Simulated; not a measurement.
**Question.** Each is relaxed and computed with DFT-r²SCAN with PAW potentials. Which is the only one with a gap?
A) AlBW, Cmcm (W on 4c, Al on 4c, B on 4c)
B) La2AlGe, Amm2 (La on 2a, La on 2b, Al on 2a, Ge on 2b)
C) AlV2C, P6_3/mmc (Al on 2d, V on 4f, C on 2a)
D) AlN, P4/mmm (Al on 1c, N on 1a)

**Answer.** D, AlN, P4/mmm (Al on 1c, N on 1a). AlN: gap 0.85 eV (indirect); AlBW: metal; AlV2C: metal; La2AlGe: metal. Constructed cells (a structure type filled with these elements, in neither database checked): AlN, P4/mmm (Al on 1c, N on 1a). Not the usual ambient phase: AlN, P4/mmm (Al on 1c, N on 1a). Standing as an ambient phase not checked: AlBW, Cmcm (W on 4c, Al on 4c, B on 4c); La2AlGe, Amm2 (La on 2a, La on 2b, Al on 2a, Ge on 2b). Began spin-polarised and lost the moments: AlV2C, P6_3/mmc (Al on 2d, V on 4f, C on 2a). Weakly bound layers, chains or molecules computed without a dispersion correction, so cells and soft constants are ill determined: AlN, P4/mmm (Al on 1c, N on 1a). Perhaps ordered models of mixed-site phases: La2AlGe, Amm2 (La on 2a, La on 2b, Al on 2a, Ge on 2b). Unstable at this level: AlN, P4/mmm (Al on 1c, N on 1a). All cells were relaxed under the symmetry of their starts (and spin orders); stability against distortions was not tested throughout. Rows with no word on spin ran without spin polarisation. Scalar-relativistic: spin–orbit coupling is off unless named, which matters more the heavier the elements.

Potentials: the later of the program's two PAW sets.
